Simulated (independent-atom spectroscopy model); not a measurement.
Calculated: angle-resolved photoelectron peak ratio of a uniform film on a substrate, with effective attenuation lengths from TPP-2M inelastic mean free paths (nominal band gaps) corrected for elastic scattering by the single-scattering albedo, Dirac-Hartree-Slater cross sections, magic-angle geometry in the dipole approximation. Angles are from the surface normal. Film ZnO (5 g/cm³) on InP (4.81 g/cm³), photon energy 5414.7 eV, peaks Zn 2s (film) and In 2p3/2 (substrate).

Attenuation lengths: 6.01 nm for the film peak in the film, 2.69 nm for the substrate peak in the film and 2.98 nm in the substrate.

Question: The model is R = R∞·[1 − exp(−d/(L_f cos θ))]/exp(−d/(L_s cos θ)), with L_f and L_s the lengths of the film and substrate peaks in the film, and R∞ = 0.4901 the ratio of the two bulk signals. How thick is the film?

```tsv
emission angle (°)	film/substrate ratio
0	3.98
10	4.17
20	4.83
30	6.31
40	9.72
45	13.2
50	19.5
55	32.4
```

Answer: d = 6.7 nm. At normal emission 1 − exp(−d/L_f) = 0.672 and exp(−d/L_s) = 0.0827, which gives R ≈ 3.98.
